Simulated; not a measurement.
A starting guess for ScPd3:

```xyz
4
Lattice="-1.9961 1.9961 4.4461 1.9961 -1.9961 4.4461 1.9961 1.9961 -4.4461" Properties=species:S:1:pos:R:3 pbc="T T T"
Pd     0.0000     0.0000     4.4461
Pd     0.0000     1.9961     2.2230
Pd     1.9961     0.0000     2.2230
Sc     0.0000     0.0000     0.0000
```

Q: What pressure does PBEsol (plane waves, PAW) find here?

A: -15.1 GPa.

Q: Cell and atoms are relaxed under the start's symmetry. What changes?

A: The volume shrinks by 12.4 % and the energy changes by -153 meV/atom; space group I4/mmm. Structure at the end of this first relaxation, on a 12×12×12 k-mesh:
```xyz
4
Lattice="-1.9965 1.9965 3.8952 1.9965 -1.9965 3.8952 1.9965 1.9965 -3.8952" Properties=species:S:1:pos:R:3 pbc="T T T"
Pd     0.0000     0.0000     3.8952
Pd     0.0000     1.9965     1.9476
Pd     1.9965     0.0000     1.9476
Sc     0.0000     0.0000     0.0000
```

The cell is a constructed one: a structure type filled with these elements; neither database checked (COD, Materials Project) lists it. COD files the formula under space group No. 221. Whether it is the stable phase at ambient conditions was not checked. The PBEsol relaxation kept the symmetry of its start; its stability against distortions is not shown here. No spin polarisation was allowed.

Potentials: the earlier of the program's two PAW sets. The files were generated under PBE; for other functionals the program regenerates the frozen cores, and for LDA and PBEsol the local potential too.
